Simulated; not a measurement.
ZnCu2GeS4:
```
CELL_PARAMETERS angstrom
     -2.62760     2.62760     5.26417
      2.62760    -2.62760     5.26417
      2.62760     2.62760    -5.26417
ATOMIC_POSITIONS crystal
  Zn 0.00000 0.00000 0.00000
  Cu 0.25000 0.75000 0.50000
  Cu 0.75000 0.25000 0.50000
  Ge 0.50000 0.50000 0.00000
  S  0.87283 0.87283 0.48808
  S  0.12717 0.61525 0.00000
  S  0.38475 0.38475 0.51192
  S  0.61525 0.12717 0.00000
```

Tensor components refer to the Cartesian frame of this cell.

### Question
Give the high-frequency dielectric tensor and the Born effective charge tensors of the independent atoms from DFPT, the unnamed program at the PBEsol level (PAW).

### Answer

ε∞:
```
9.90  0.00  0.00
0.00  9.90  0.00
0.00  0.00  10.8
```
Z* of atom 1 (Zn), rows: field, columns: displacement, in e:
```
2.34  0.00  0.00
0.00  2.34  0.00
0.00  0.00  1.59
```
Z* of atom 2 (Cu), rows: field, columns: displacement, in e:
```
 0.73  -0.35   0.00
 0.35   0.73   0.00
 0.00   0.00   0.49
```
Z* of atom 4 (Ge), rows: field, columns: displacement, in e:
```
2.88  0.00  0.00
0.00  2.88  0.00
0.00  0.00  2.94
```
Z* of atom 5 (S), rows: field, columns: displacement, in e:
```
-1.67  -0.81   0.00
-0.81  -1.67   0.00
-0.24  -0.24  -1.38
```

Static charges for comparison (Bader): Zn1 +0.85, Cu2 +0.46, Ge4 +1.23, S5 -0.75 e. Born charges measure polarisation by displacement and can exceed these by far.

Space group I-42m. The workflow started from a Materials Project entry (that database holds measured and hypothetical structures alike); the Crystallography Open Database copy checked does not list it. Its standing as an ambient phase is unchecked. The cell was relaxed with PBEsol under the symmetry of its start; whether a distortion lowers the energy is not shown. The run is not spin-polarised. Spin–orbit coupling is left out wherever it is not named.

Potentials: the later of the program's two PAW sets.
